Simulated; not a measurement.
Co:
```cif
data_Co2
_chemical_formula_sum 'Co2'
_space_group_name_H-M_alt 'P 1'
_space_group_IT_number 1
_cell_length_a 2.42823
_cell_length_b 2.42823
_cell_length_c 3.91771
_cell_angle_alpha 90.000
_cell_angle_beta 90.000
_cell_angle_gamma 120.000
loop_
_space_group_symop_operation_xyz
  'x, y, z'
loop_
_atom_site_label
_atom_site_type_symbol
_atom_site_fract_x
_atom_site_fract_y
_atom_site_fract_z
_atom_site_occupancy
Co1 Co 0.66667 0.33333 0.25000 1
Co2 Co 0.33333 0.66667 0.75000 1
```
The run started spin-polarised and ended ferromagnetic.

Relaxed with LDA.

### Question
Which orbitals make up the states near the Fermi level in DFT-LDA with PAW potentials?

### Answer
Within 0.5 eV of the Fermi level: Co 3d 94 %. Projections are on Löwdin-orthogonalised atomic valence shells; empty p or d shells of many metals are not among them.

### Question
Tabulate the density of states.

### Answer
States/eV per cell of 2 atoms, in 0.25 eV bins, energy from the Fermi level.

| E (eV) | total | Co 3d | Co 4s | Co 3p |
|---|---|---|---|---|
| -7.85 | 0.17 | 0.00 | 0.16 | 0.00 |
| -7.60 | 0.19 | 0.01 | 0.18 | 0.00 |
| -7.35 | 0.21 | 0.01 | 0.20 | 0.00 |
| -7.10 | 0.24 | 0.01 | 0.21 | 0.00 |
| -6.85 | 0.26 | 0.02 | 0.23 | 0.00 |
| -6.60 | 0.29 | 0.03 | 0.25 | 0.01 |
| -6.35 | 0.33 | 0.05 | 0.28 | 0.01 |
| -6.10 | 0.39 | 0.07 | 0.30 | 0.01 |
| -5.85 | 0.47 | 0.12 | 0.34 | 0.01 |
| -5.60 | 0.74 | 0.33 | 0.40 | 0.01 |
| -5.35 | 1.18 | 0.72 | 0.44 | 0.01 |
| -5.10 | 1.38 | 0.93 | 0.43 | 0.01 |
| -4.85 | 1.73 | 1.29 | 0.41 | 0.01 |
| -4.60 | 2.36 | 1.92 | 0.40 | 0.01 |
| -4.35 | 2.10 | 1.71 | 0.34 | 0.01 |
| -4.10 | 2.34 | 1.99 | 0.29 | 0.01 |
| -3.85 | 2.70 | 2.39 | 0.24 | 0.01 |
| -3.60 | 3.25 | 2.94 | 0.21 | 0.01 |
| -3.35 | 2.62 | 2.40 | 0.14 | 0.01 |
| -3.10 | 2.29 | 2.12 | 0.09 | 0.01 |
| -2.85 | 3.93 | 3.70 | 0.11 | 0.01 |
| -2.60 | 4.01 | 3.75 | 0.12 | 0.01 |
| -2.35 | 4.59 | 4.27 | 0.15 | 0.01 |
| -2.10 | 3.46 | 3.25 | 0.11 | 0.01 |
| -1.85 | 2.68 | 2.52 | 0.07 | 0.00 |
| -1.60 | 3.71 | 3.51 | 0.10 | 0.01 |
| -1.35 | 3.66 | 3.47 | 0.08 | 0.00 |
| -1.10 | 3.84 | 3.64 | 0.09 | 0.00 |
| -0.85 | 4.63 | 4.42 | 0.10 | 0.00 |
| -0.60 | 4.97 | 4.79 | 0.09 | 0.00 |
| -0.35 | 5.15 | 5.00 | 0.09 | 0.00 |
| -0.10 | 1.68 | 1.54 | 0.09 | 0.00 |
| 0.15 | 1.61 | 1.46 | 0.09 | 0.00 |
| 0.40 | 1.59 | 1.44 | 0.10 | 0.00 |
| 0.65 | 1.76 | 1.60 | 0.11 | 0.00 |
| 0.90 | 2.44 | 2.26 | 0.13 | 0.00 |
| 1.15 | 3.59 | 3.38 | 0.15 | 0.00 |
| 1.40 | 2.84 | 2.60 | 0.16 | 0.00 |
| 1.65 | 0.71 | 0.45 | 0.17 | 0.00 |
| 1.90 | 0.64 | 0.37 | 0.18 | 0.00 |
| 2.15 | 0.61 | 0.32 | 0.18 | 0.00 |
| 2.40 | 0.59 | 0.28 | 0.19 | 0.00 |
| 2.65 | 0.56 | 0.25 | 0.19 | 0.00 |
| 2.90 | 0.53 | 0.21 | 0.18 | 0.00 |
| 3.15 | 0.50 | 0.18 | 0.17 | 0.00 |
| 3.40 | 0.48 | 0.16 | 0.16 | 0.00 |
| 3.65 | 0.47 | 0.14 | 0.16 | 0.00 |
| 3.90 | 0.47 | 0.13 | 0.16 | 0.00 |
| 4.15 | 0.46 | 0.11 | 0.15 | 0.00 |
| 4.40 | 0.44 | 0.10 | 0.14 | 0.00 |
| 4.65 | 0.43 | 0.09 | 0.13 | 0.00 |

Space group P6_3/mmc (hcp (Mg type)). The cell was relaxed with LDA under the symmetry of its start. The final state is ferromagnetic, chosen from 5 collinear starts compared on coarse meshes (ties went to the first, and starts can fall back to one state), not a proven ground state. Textbook magnetic order: ferromagnetic.

Potentials: the earlier of the program's two PAW sets. The files were generated under PBE; for other functionals the program regenerates the frozen cores, and for LDA and PBEsol the local potential too.
